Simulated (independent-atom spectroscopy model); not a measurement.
Model calculation of the angle-resolved photoelectron peak ratio of a uniform film on a substrate, with effective attenuation lengths from TPP-2M inelastic mean free paths (nominal band gaps) corrected for elastic scattering by the single-scattering albedo, Dirac-Hartree-Slater cross sections, magic-angle geometry in the dipole approximation. Angles are from the surface normal. Film Al₂O₃ (3.48 g/cm³) on Si (2.33 g/cm³), photon energy 9251.7 eV, peaks Al 1s (film) and Si 1s (substrate).

Attenuation lengths: 13.3 nm for the film peak in the film, 12.8 nm for the substrate peak in the film and 12.1 nm in the substrate.

Q: The model is R = R∞·[1 − exp(−d/(L_f cos θ))]/exp(−d/(L_s cos θ)), with L_f and L_s the lengths of the film and substrate peaks in the film, and R∞ = 0.6720 the ratio of the two bulk signals. How thick is the film?

```csv
emission angle (°),film/substrate ratio
0,0.0170
10,0.0172
20,0.0181
30,0.0196
40,0.0222
45,0.0241
50,0.0266
55,0.0298
```

A: d = 0.33 nm. At normal emission 1 − exp(−d/L_f) = 0.0246 and exp(−d/L_s) = 0.975, which gives R ≈ 0.0170.
